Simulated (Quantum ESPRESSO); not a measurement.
Quadrupole interaction in PbIF

```yaml
crystal:
  lattice:
    - [4.23585, 0.00000, 0.00000]
    - [0.00000, 4.23585, 0.00000]
    - [0.00000, 0.00000, 9.45970]
  atoms:
    - { symbol: Pb, position: [0.00000, 0.50000, 0.84273] }
    - { symbol: Pb, position: [0.50000, 0.00000, 0.15727] }
    - { symbol: I, position: [0.50000, 0.00000, 0.67183] }
    - { symbol: I, position: [0.00000, 0.50000, 0.32817] }
    - { symbol: F, position: [0.00000, 0.00000, 0.00000] }
    - { symbol: F, position: [0.50000, 0.50000, 0.00000] }
```
Geometry: a computed entry of the Materials Project; it was not checked against measured cells. It is PbIF in P4/nmm; whether this form has been observed was not checked. Stability against distortions was not tested. The layers lie 3.3 Å apart; this gap hangs on dispersion, and neither it nor the stacking was checked against the measured crystal.

Convention: |Vzz| is the largest principal value, η_Q = (Vxx − Vyy)/Vzz, |C_Q| = |eQVzz/h|. Cores are frozen. Pb, I had no test against all-electron runs. Spin–orbit coupling is left out, a limit on Pb, I.

Quadrupole moments taken as inputs (sizes, barn, from the tables of PySCF and pymatgen): ¹²⁷I 0.696.

What do the calculations give at each independent site (field gradients by the PAW reconstruction of the field gradient on a scalar-relativistic PBE ground state (a modified build of Quantum ESPRESSO, JTH datasets), 22.5 Ha, k-mesh 5×5×3 through Γ)?


```csv
site,site symmetry,Vzz (10²¹ V/m²),η_Q,∣C_Q∣ (MHz)
"Pb (atoms 1, 2)",4mm,8.74,0.00,–
"I (atoms 3, 4)",4mm,-9.26,0.00,156 (¹²⁷I)
"F (atoms 5, 6)",-4m2,under 0.2,–,–
```
